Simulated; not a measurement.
### Question
Monolayer YH2Si2 (H-capped MSi2 (111) trilayer-type, P-3m1 in the vacuum cell, 5 atoms) is relaxed with the unnamed program at the PBE level (PAW). What in-plane lattice and thickness result?

### Answer
a = 3.211 Å; 7.57 Å between the outermost nuclei.

Electronic character: metallic. Work function: 4.73 eV. Gap with spin–orbit coupling: none. Highest zone-centre frequency: 262.7 meV. Dynamical stability at Γ: no clearly imaginary mode.

The layer was typed in or built on a layer type; whether it exists free-standing was not checked. Symmetry was held in the PBE relaxation. The run is not spin-polarised. Scalar-relativistic: spin–orbit coupling is off unless named, which matters more the heavier the elements.

Potentials: the later of the program's two PAW sets.
